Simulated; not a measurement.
A relaxation computed with an electronic-structure code, from input to last step.

```yaml
crystal:
  lattice:
    - [6.1444785876, 0.0, 0.0022414008]
    - [0.0, 3.3711171478, 0.0]
    - [-0.0701978291, 0.0, 35.2164615071]
  atoms:
    - { symbol: Te, position: [0.0774212237, 0.75, 0.4444211365] }
    - { symbol: Te, position: [0.9225787763, 0.25, 0.5555788635] }
    - { symbol: Te, position: [0.5711023645, 0.25, 0.4601841858] }
    - { symbol: Te, position: [0.4288976355, 0.75, 0.5398158142] }
    - { symbol: Cr, position: [0.8187970889, 0.75, 0.5024753469] }
    - { symbol: Cr, position: [0.1812029111, 0.25, 0.4975246531] }
basis:
  ecutwfc: 420
kpoints:
  mp_grid: { grid: [6, 10, 1] }
hamiltonian:
  xc: pbe
scf:
  occupations: { method: gaussian, width: 0.1 }
output:
  forces: true
  stress: true
  eigenvalues: true
relax:
  adjacent_minimum: "off"
  f_tol: 0.01
  max_steps: 60
  cell: { stress_tol: 0.1 }
```

```bash
dft run input.yaml --threads 1 --pin off --max-ram 2560MiB --backend cpu --events-out ev --progress --plain --runs-dir out
```

Computed with DFT PBE, scalar-relativistic, plane waves, PAW.

Of 4 frames 3 are shown, positions in Å and forces in eV/Å; the SCF threshold varies from step to step. Steps run on the plane waves of an earlier cell, with a Pulay correction in the pressure. The basis is chosen afresh for the last frame, the zero of the energies, and at times for earlier ones too; energy and pressure step there, also at an unchanged geometry. The mark taken_back stands on steps that the optimiser undid. Spin polarisation was left out; whether the Cr atoms would carry moments isn't shown by this run.

```xyz
6
Lattice="6.1445 0.0000 0.0022 0.0000 3.3711 0.0000 -0.0702 0.0000 35.2165" Properties=species:S:1:pos:R:3:forces:R:3 pbc="T T T" step=1 free_energy_over_end_meV_per_atom=0.10 pressure_GPa=0.01
Te    0.4445    2.5283   15.6511   -0.0196    0.0000   -0.0132
Te    5.6298    0.8428   19.5676    0.0196    0.0000    0.0132
Te    3.4768    0.8428   16.2073    0.0062    0.0000   -0.0438
Te    2.5975    2.5283   19.0114   -0.0062    0.0000    0.0438
Cr    4.9958    2.5283   17.6972    0.0037    0.0000    0.0354
Cr    1.0785    0.8428   17.5215   -0.0037    0.0000   -0.0354
6
Lattice="6.1299 0.0000 0.0043 0.0000 3.3683 0.0000 -0.0580 0.0000 35.2204" Properties=species:S:1:pos:R:3:forces:R:3 pbc="T T T" step=2 free_energy_over_end_meV_per_atom=0.53 pressure_GPa=-0.04 taken_back
Te    0.4329    2.5262   15.6470    0.0368    0.0000    0.0346
Te    5.6390    0.8421   19.5777   -0.0368    0.0000   -0.0346
Te    3.4849    0.8421   16.1903   -0.0626    0.0000    0.1138
Te    2.5869    2.5262   19.0345    0.0626    0.0000   -0.1138
Cr    4.9868    2.5262   17.7108    0.0282    0.0000   -0.0678
Cr    1.0850    0.8421   17.5139   -0.0282    0.0000    0.0678
6
Lattice="6.1385 0.0000 0.0034 0.0000 3.3698 0.0000 -0.0634 0.0000 35.2174" Properties=species:S:1:pos:R:3:forces:R:3 pbc="T T T" step=4 free_energy_over_end_meV_per_atom=0.00 pressure_GPa=0.00
Te    0.4421    2.5273   15.6493   -0.0020    0.0000    0.0004
Te    5.6331    0.8424   19.5716    0.0020    0.0000   -0.0004
Te    3.4790    0.8424   16.2030   -0.0069    0.0000    0.0007
Te    2.5961    2.5273   19.0179    0.0069    0.0000   -0.0007
Cr    4.9941    2.5273   17.7020    0.0066    0.0000    0.0028
Cr    1.0810    0.8424   17.5189   -0.0066    0.0000   -0.0028
```

The run took 4.7 min on 1 thread of Intel(R) Xeon(R) Processor @ 2.70GHz, with other jobs on the host, peak memory 1.2 GiB.

